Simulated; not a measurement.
In2HgTe4:
```cif
data_Hg2In4Te8
_chemical_formula_sum 'In4 Hg2 Te8'
_space_group_name_H-M_alt 'I-4'
_space_group_IT_number 82
_space_group_name_Hall 'I -4'
_cell_length_a 6.23242
_cell_length_b 6.23242
_cell_length_c 12.39897
_cell_angle_alpha 90.000
_cell_angle_beta 90.000
_cell_angle_gamma 90.000
loop_
_atom_site_label
_atom_site_type_symbol
_atom_site_symmetry_multiplicity
_atom_site_Wyckoff_symbol
_atom_site_fract_x
_atom_site_fract_y
_atom_site_fract_z
_atom_site_occupancy
In1 In 2 d 0.50000 0.00000 0.25000 1
In2 In 2 b 0.00000 0.00000 0.50000 1
Hg1 Hg 2 a 0.00000 0.00000 0.00000 1
Te1 Te 8 g 0.21874 0.27831 0.36022 1
```
(The calculation used a cell of 7 atoms; values per cell refer to that cell.)

Relaxed at zero pressure with PBEsol (plane waves, PAW).

The volume is raised by 3 % and shape and atoms relax at that volume. What pressure results, and how do the axes share the change?

-0.7 GPa; a 1.0 %, b 1.0 %, c 1.0 %; the energy rises by 2 meV/atom.

The gap sampled on the k-mesh is 0.50 eV before. And after?

0.50 eV.

Give the new structure.


Space group I-4 (No. 82); a = 6.2953 Å, b = 6.2953 Å, c = 12.5169 Å, α = 90.00°, β = 90.00°, γ = 90.00°

| atom | site | symmetry | x | y | z |
|---|---|---|---|---|---|
| In | 2d | -4.. | 0.5000 | 0.0000 | 0.2500 |
| In | 2b | -4.. | 0.0000 | 0.0000 | 0.5000 |
| Hg | 2a | -4.. | 0.0000 | 0.0000 | 0.0000 |
| Te | 8g | 1 | 0.2223 | 0.2745 | 0.3617 |

The phase is kept; no other phase was compared at this pressure.

The first step of the workflow began from a Materials Project structure, measured or hypothetical; the Crystallography Open Database files this formula in space group No. 82, but the cells were not matched. Its standing as an ambient phase is unchecked. The cell was relaxed with PBEsol under the symmetry of its start; its stability against distortions is not shown here. Spin–orbit coupling is left out wherever it is not named.

Potentials: the later of the program's two PAW sets.
